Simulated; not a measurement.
## ScZn under pressure

All numbers below come from DFT PBEsol, scalar-relativistic, plane waves, PAW. (420 eV cutoff, 12×12×12 k-mesh, Gaussian smearing of 0.10 eV, no spin polarisation)

Starting point, cell and atoms relaxed:

```yaml
crystal:
  lattice:
    - [3.30159, 0.00000, 0.00000]
    - [0.00000, 3.30159, 0.00000]
    - [0.00000, 0.00000, 3.30159]
  atoms:
    - { symbol: Sc, position: [0.00000, 0.00000, 0.00000] }
    - { symbol: Zn, position: [0.50000, 0.50000, 0.50000] }
```

Cell and atoms are relaxed at each pressure within the symmetry of the start, at zero temperature, so transitions that lower the symmetry aren't seen. The k-mesh given is that at zero pressure and may differ at others.

Question: Give the structure at 50 GPa.

Answer:
```yaml
crystal:
  lattice:
    - [2.97326, 0.00000, 0.00000]
    - [0.00000, 2.97326, 0.00000]
    - [0.00000, 0.00000, 2.97326]
  atoms:
    - { symbol: Sc, position: [0.00000, 0.00000, 0.00000] }
    - { symbol: Zn, position: [0.50000, 0.50000, 0.50000] }
```
It takes space group Pm-3m (No. 221, cubic). The conventional cell has a = 2.973 Å, b = 2.973 Å, c = 2.973 Å, α = 90.00°, β = 90.00°, γ = 90.00°. Sc (site symmetry m-3m) is surrounded by 8 Zn at 2.57 Å. Around Zn (site symmetry m-3m) lie 8 Sc at 2.57 Å.

Time and hardware: 8 of the runs behind this (inputs of 2 atoms) took 4.8 to 14 s of wall time each (median 12 s), on 1 to 4 threads of Intel Xeon Platinum 8375C (Ice Lake), where recorded. Among them: PBEsol cell relaxation, 7.8 s on 4 threads. Some hosts were shared, so the times are rough. The program was a development build.
